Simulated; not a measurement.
In r²SCAN (plane waves, PAW), CdTe in the hexagonal phase (P6_422; Cd on 3c, Te on 3d) relaxes to a = 4.561 Å, c = 10.469 Å. Against the elements it lies at -0.47 eV/atom, with no fitted shifts.

It is gapped at this level: 0.60 eV (indirect). The valence maximum lies at A and the conduction minimum at Γ. HSE06 on the same cell gives 0.87 eV. Gap from r²SCAN with spin–orbit coupling: 0.50 eV. The electron mass is 0.054, 0.078, 0.078 mₑ (principal values). The hole mass is 0.28, 0.28, 0.50 mₑ (principal values).

The elastic constants imply a Debye temperature near 179 K. Without the LO–TO term the highest mode at Γ lies at 160 cm^-1.

The workflow started from a Materials Project entry (that database holds measured and hypothetical structures alike); the Crystallography Open Database copy checked does not list it. It is not the phase usual at ambient conditions (space group No. 216). The cell was relaxed with r²SCAN under the symmetry of its start; whether a distortion lowers the energy is not shown. Point labels and valley counts follow the cell and symmetry of the run, lower than the named group. The references are the lowest solids computed at this level, not always the standard phases. Scalar-relativistic: spin–orbit coupling is off unless named, which matters more the heavier the elements.

Potentials: the later of the program's two PAW sets.
